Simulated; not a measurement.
# Si$_{2}$Ag$_{2}$Pt: settings compared

Launch command:

```bash
dft run input.yaml --threads 1 --pin off --max-ram 2560MiB --backend cpu --events-out ev --progress --plain --runs-dir out
```

input.yaml:

```yaml
crystal:
  lattice:
    - [0.0, 3.968815, 0.0]
    - [3.968815, 0.0, 0.0]
    - [1.984408, 1.984408, -5.152118]
  atoms:
    - { symbol: Pt, position: [0.0, 0.0, 0.0] }
    - { symbol: Si, position: [0.3963, 0.3963, 0.2074] }
    - { symbol: Si, position: [0.6037, 0.6037, 0.7926] }
    - { symbol: Ag, position: [0.75, 0.25, 0.5] }
    - { symbol: Ag, position: [0.25, 0.75, 0.5] }
  symmetry: { tolerance: 0.0003 }
kpoints:
  mp_grid: { grid: [5, 5, 5], shift: [0, 0, 0] }
magnetization:
  spin_polarized: false
scf:
  occupations: { method: fermi_dirac, width: 0.141 }
hamiltonian:
  pseudopotentials: { kind: paw }
  xc: pbe
basis:
  ecutwfc: 420
output:
  forces: true
  stress: true
  eigenvalues: true
  write_density: true
  write_potential: true
  elf: true
  volumetric_format: npy
```

Origin of the cell: a known structure type with other elements, at an estimated volume, so it need not be a known compound.

Output of this run (shortened):

```
band count auto-derived: 40 (N_el = 64.0; filled up to band 32; 39 by the electrons, moments and atoms)
Pseudopotentials: kind: paw
Pseudopotential: Pt, paw, valence charge 18, recommended cutoff 420 eV (normal), Pt.paw
Pseudopotential: Si, paw, valence charge 4, recommended cutoff 420 eV (normal), Si.paw
Pseudopotential: Ag, paw, valence charge 19, recommended cutoff 420 eV (normal), Ag.paw
Functional definition: PBE
  exchange = pbe_x(kappa = kappa, mu = beta*pi^2/3)
  correlation = pbe_c(beta = beta)
Crystal: 5 atoms, lattice volume = 81.154 Å³
Basis set: ecut = 420 eV, 1597 PW (Γ), exchange–correlation on 54×54×80 points (8 copies of the dense FFT grid, shifted against one another)
Bands: 40, of which v1, the nominal top of the filled ones, is band 32 counted from 1 (31 counted from 0)
Symmetry: 16 space group operations
[… 8 lines left out …]
Initial density: superposition of atomic densities (neutral atoms: chi_scale 0, normalization atom), corrected by the library's trained network
Functional: x = pbe(κ = 0.804, μ = 0.219515), c = pbe(β = 0.066725)
SCF iter   1: F=—  HF=-28973.729345 eV  Δρ=5.93e-3  dr2=1.86e-2  defer=1
SCF iter   2: F=—  HF=-28973.729217 eV  Δρ=3.11e-3  dr2=5.76e-3  defer=1
SCF iter   3: F=—  HF=-28973.728349 eV  Δρ=5.01e-4  dr2=3.94e-4  defer=1
SCF iter   4: F=—  HF=-28973.728277 eV  Δρ=1.76e-4  dr2=8.92e-5  defer=1
SCF iter   5: F=—  HF=-28973.728249 eV  Δρ=8.15e-5  dr2=1.46e-5  defer=1
SCF iter   6: F=—  HF=-28973.728247 eV  Δρ=2.27e-5  dr2=5.43e-7  defer=1
SCF iter   7: F=-28973.728247 eV  HF=-28973.728247 eV  Δρ=5.71e-6  dr2=2.12e-8
SCF 1 converged in 7 iterations: F = -28973.728247 eV  dr2 = 2.12e-8
SCF converged after 7 iterations
Free energy (F): -28973.728247 eV
Harris-Foulkes:  -28973.728247 eV  (|F-HF|=3.75e-9)
Internal energy: -28973.608193 eV  (E = F + TS)
E sigma→0 (E₀):  -28973.668220 eV
Entropy (-TS):   -0.120054 eV (-24.011 meV/atom)
Fermi energy:    15.487769 eV
--- Per-component energies (eV) ---
  E_band       = -770.799264
  E_kinetic    = 1776.347754
  E_local      = -7792.122744  (includes V_loc(G=0)·N_el)
  E_nonlocal   = 410.163846
  E_hartree    = 3407.777050
  E_xc         = -744.313930
  E_vxc        = -869.433539  (∫ρ·V_xc dr)
  E_paw        = -18280.568421  (= ΣΔE_a)
  E_vpaw       = -1111.300680  (= ΣTr[D̂ρ^β])
  E_aug_tail   = 0.000837  (compensation charges beyond the density's cutoff)
  E_ewald      = -7750.892584
  E_smearing   = -0.120054  (= −TS)
  Σ components = -28973.728247   (vs F -28973.728247, Δ=0.00e0)
--- Forces (eV/Å), atoms counted from 1 ---
  atom   1  Pt     0.000000     0.000000     0.000000
  atom   2  Si    -0.000000    -0.000000     0.596916
  atom   3  Si     0.000000     0.000000    -0.596916
  atom   4  Ag    -0.000000    -0.000000     0.000000
  atom   5  Ag     0.000000     0.000000    -0.000000
  max |Σ_I F_I| component: 1.39e-17 eV/Å
--- Stress (GPa, compression-positive) ---
        6.173118       0.000000      -0.000000
        0.000000       6.173118      -0.000000
       -0.000000      -0.000000      11.923661
  P = ⅓ Tr σ = 8.0900 GPa (80.900 kbar)
```

The same input was run again with these changes:

1. `hamiltonian.hubbard` default → { sites: [{ species: Ag, l: d, u_eff: 3.0 }], double_counting: fll }; `scf.algorithm` default → density_mixing; `scf.n_extra_bands` default → 4
2. `hamiltonian.hubbard` default → { sites: [{ species: Ag, l: d, u_eff: 3.0 }], double_counting: amf }; `scf.mixing.algorithm` default → broyden; `scf.mixing.beta` default → 0.2
3. `total_charge` default → 4; `scf.max_iter` default → 100

| run | end | SCF iterations | P (GPa) | max force component (eV/Å) | moment (μB) | ΔE(σ→0) (meV/atom) |
| --- | --- | --- | --- | --- | --- | --- |
| base | converged | 7 | 8.09 | 0.597 | – | 0 |
| 1 | converged | 9 | 9.29 | 0.889 | – | – |
| 2 | converged | 13 | 8.09 | 0.595 | – | – |
| 3 | converged | 11 | – | 1.981 | – | – |

Energies are compared only where functional, datasets, charge and starting cell are the same.

Not properties of the system: run 3 (a charge that the system can't hold).

Caveats of the base run: no moments, though an odd count or open d shells may carry them; no spin-orbit coupling, though heavy elements are present; the k mesh is coarse if the cell is a metal.

Run 3: charged cell with a uniform background, whose pressure depends on convention.

The base run ran for 4.5 s on 1 thread of Arm Neoverse V2, with other jobs on the host, peak memory 0.36 GiB, from the program's own first density.
